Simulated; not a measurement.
TiS (anti-NiAs type, P6_3/mmc: S on the Ni sites and Ti on the As sites, the reverse of ordinary NiAs-type TiS) at seven volumes, LDA (plane waves, PAW), shape and atoms relaxed at each. One row is withheld.

```tsv
V (Å³/atom)	P (GPa)
13.010	17.62
13.439	10.79
13.868	4.97
14.297	0.00
14.726	-4.24
15.155	?
15.583	-10.95
```

Problem. Fit the shown pressures and predict the withheld one.

Solution. P = (3/2)B₀(x^(7/2) − x^(5/2))[1 + (3/4)(B′ − 4)(x − 1)] with x = (V₀/V)^(2/3). Least squares on the six rows gives V₀ = 14.297 Å³/atom, B₀ = 153 GPa, B′ = 4.26. At V = 15.155, x = 0.9619 and P = -7.88 GPa. The run itself gave -7.86 GPa.

The workflow started from an entry of the Crystallography Open Database (COD), which files this formula under 2 space groups. Whether it is the stable phase at ambient conditions was not checked. The LDA relaxation kept the symmetry of its start; of distortions, only those at the zone centre were tested. No spin polarisation was allowed.

Potentials: the later of the program's two PAW sets.
